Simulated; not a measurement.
Values for one crystal, relaxed and computed with plane-wave PAW PBE; other levels are named.

Volume per atom: 22.19 Å³
Band gap: 1.75 eV (indirect)
Hole effective mass: 0.66, 1.3, 2.9 mₑ (principal values)
Formation energy from the elements (no fitted shifts): -0.58 eV/atom
Electron effective mass: 1.1, 1.5, 4.3 mₑ (principal values)
Bulk modulus (Birch–Murnaghan fit): 9.8 GPa
Pressure derivative B′: 11.9

**Question.** Which compound is it?
(A) ZnCu2GeS4, I-4 (Pearson symbol tI16)
(B) ZnO, wurtzite
(C) GeS, P6_3mc (Pearson symbol hP12)
(D) LiPS3, C2/m (Pearson symbol mS20)

**Answer.** D, LiPS3, C2/m (Pearson symbol mS20)

The workflow started from an entry of the Crystallography Open Database (COD). Its standing as an ambient phase is unchecked. The cell was relaxed with PBE under the symmetry of its start; whether a distortion lowers the energy is not shown. The references are the lowest solids computed at this level, not always the standard phases.

Potentials: the later of the program's two PAW sets.
